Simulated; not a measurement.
Relaxed C (space group P6/mmm):

```
CELL_PARAMETERS angstrom
      4.88963     0.00000     0.00000
     -1.22241     2.11727     0.00000
      0.00000     0.00000    20.08256
ATOMIC_POSITIONS crystal
  C  0.33333 0.33333 0.00000
  C  0.83333 0.33333 0.00000
  C  0.16667 0.66667 0.00000
  C  0.66667 0.66667 0.00000
```

A phonon eigenvector at M = (0.5, 0.0, 0.0) is frozen into this cell: atom i moves by Q times the vector below, so Q is the largest atomic displacement, in Å. The cell is held. (q is in reciprocal vectors of the primitive cell; the cell shown is doubled to hold the pattern.)

```csv
atom,x,y,z
C1,0.000,0.000,-1.000
C2,0.000,0.000,1.000
C3,0.000,0.000,-1.000
C4,0.000,0.000,1.000
```

These are LDA (plane waves to 420 eV, PAW, scalar-relativistic) values and carry that method's errors. k mesh 15×15×2 (Γ-centred), Fermi-Dirac smearing 0.05 eV. Energies are smeared free energies. With partly filled bands, energies and forces of such displacements shift with the k mesh and the smearing. C was relaxed with its symmetry unable to fall. This structure is graphene: a single flat layer of carbon, repeated about every 20 Å along z with vacuum between. The frozen mode moves its atoms out of the plane. The zero of ΔE is the undisplaced structure.

```csv
Q (Å),−dE/dQ from forces (eV/Å),ΔE (meV/cell)
-0.100,4.131,203
-0.083,3.409,?
-0.067,2.705,?
-0.050,2.015,50
-0.033,1.337,?
-0.017,0.667,6
0.000,0.000,0
0.017,-0.667,6
0.033,-1.337,?
0.050,-2.015,50
0.067,-2.705,?
0.083,-3.409,?
0.100,-4.131,203
```

Problem. Fill in the missing entries.

Solution. 
- -0.083, ΔE (meV/cell): 140
- -0.067, ΔE (meV/cell): 89
- -0.033, ΔE (meV/cell): 22
- 0.033, ΔE (meV/cell): 22
- 0.067, ΔE (meV/cell): 89
- 0.083, ΔE (meV/cell): 140

(A displaced cell: forces are minus the slopes of the energy, force constants its curvatures, and phonons follow from these.)
